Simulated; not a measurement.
BiTe3: balancing the decomposition

Theory: DFT PBE, scalar-relativistic, plane waves, PAW. All cells share a 420 eV cutoff and Γ-centred k meshes spaced at most about 0.3 Å⁻¹ (about 0.25 or finer for metals, 2π included). No spin polarisation.

The zero of energy is the elements' standard structures at the same level; no fitted shifts are applied.

All energies are static (0 K, no zero-point motion). No dispersion correction is applied, so the spacing and binding between layers, chains or molecules are poorly described (Bi2Te3 R-3m). Spin–orbit coupling, which can matter for Bi and Te, is left out. In BiTe3 P-6m2 an odd number of electrons in the primitive cell allows no gap without spin; a larger cell or a magnetic state could open one. The reference form of Te is held partly by dispersion forces, which this level lacks.

A trial structure of BiTe3 (reached from: random cell; relaxed: space group P-6m2 (No. 187), a = 5.249 Å, c = 8.946 Å) has a formation energy of 0.405 eV/atom. It holds Te–Te pairs (shortest 2.71 Å). At its composition the lowest mixture among the elements and 6 reference phases computed alike (others may be missing) consists of these:

| phase | source | ΔE_f (eV/atom) |
| --- | --- | --- |
| Te (solid) | element | 0.000 |
| Bi2Te3 (R-3m) | COD | -0.241 |

**Question.** Write the balanced decomposition and find its energy per atom, per formula unit and per mole of formula units.

**Answer.** Balancing Bi and Te gives 2 BiTe3 → 3 Te + Bi2Te3. The left side holds 8 atoms, and the products take 3/8 (Te) and 5/8 (Bi2Te3) of them. The mixture therefore lies at 3/8 × (0.000) + 5/8 × (-0.241) = -0.151 eV/atom. The reaction energy is -0.151 − (0.405) = -0.556 eV/atom. Times 4 atoms that is -2.224 eV per BiTe3, and times 96.485 it is -215 kJ per mole of BiTe3. Decomposition is downhill, so the trial structure is unstable against this mixture.
